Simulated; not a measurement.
Sc$_{2}$F$_{2}$N:
```xyz
5
Lattice="3.1962 0.0000 0.0000 -1.5981 2.7680 0.0000 0.0000 0.0000 36.0000" Properties=species:S:1:pos:R:3 pbc="T T F"
F      0.0000     1.8453    15.5832
Sc     1.5981     0.9227    16.7765
N      0.0000     0.0000    18.0000
Sc     0.0000     1.8453    19.2235
F      1.5981     0.9227    20.4168
```
Free-standing layer in the xy plane with vacuum along z and no interaction between images.

Relaxed with PBE.

Problem. All from PBE in a plane-wave PAW code, unless another level is named. Give the electronic character.

Solution. metallic.

Problem. And the work function?

Solution. 3.79 eV.

Space group P-3m1 (M2XT2 MXene (fcc sites)-type). The layer was typed in or built on a layer type; whether it exists free-standing was not checked. The cell was relaxed with PBE under the symmetry of its start; its stability against distortions is not shown here. The workflow began spin-polarised and lost its moments.

Potentials: the later of the program's two PAW sets.
